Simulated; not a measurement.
A starting guess for TaAg:

```
CELL_PARAMETERS angstrom
      2.88634     0.00000     0.00000
      0.00000     2.88634     0.00000
      0.00000     0.00000     4.00026
ATOMIC_POSITIONS crystal
  Ag 0.00000 0.00000 0.00000
  Ta 0.50000 0.50000 0.50000
```

Q: What pressure does the unnamed program at the PBE level (PAW) find here?

A: 10.6 GPa.

Q: Cell and atoms are relaxed under the start's symmetry. What changes?

A: The volume grows by 5.9 % and the energy changes by -65 meV/atom; space group P4/mmm. Structure at the end of this first relaxation, on an 11×11×8 k-mesh:
```
CELL_PARAMETERS angstrom
      2.83965     0.00000     0.00000
      0.00000     2.83965     0.00000
      0.00000     0.00000     4.37683
ATOMIC_POSITIONS crystal
  Ag 0.00000 0.00000 0.00000
  Ta 0.50000 0.50000 0.50000
```

The start of the workflow was typed in or built on a structure type; neither database checked (COD, Materials Project) lists it. Whether it is the stable phase at ambient conditions was not checked. The cell was relaxed with PBE under the symmetry of its start; its stability against distortions is not shown here. The run is not spin-polarised. Scalar-relativistic: spin–orbit coupling is off unless named, which matters more the heavier the elements.

Potentials: the later of the program's two PAW sets.
